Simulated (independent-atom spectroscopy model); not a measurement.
**GdP₅: ion backscattering**

Material: GdP₅, density 4.249 g/cm³ (from a cell in the Crystallography Open Database). Simulated ion backscattering from a thin film (Rutherford cross sections with L'Ecuyer screening, mean atomic weights, no energy loss or resonances); ideal resolution, and atoms about as light as the ion give no peak.

Conditions: 1.5 MeV ⁴He ions, scattering angle 170°.

```tsv
energy (keV)	assignment	relative intensity	kinematic factor	cross section (b/sr)
895	P	27.0	0.5970	0.508
1356	Gd	100.0	0.9039	9.41
```

Q: How do the shares of the listed intensity compare with the atomic fractions?

A: Gd: 78.7 % of the intensity, 16.7 % of the atoms; P: 21.3 % of the intensity, 83.3 % of the atoms. The Rutherford cross section grows roughly as Z².
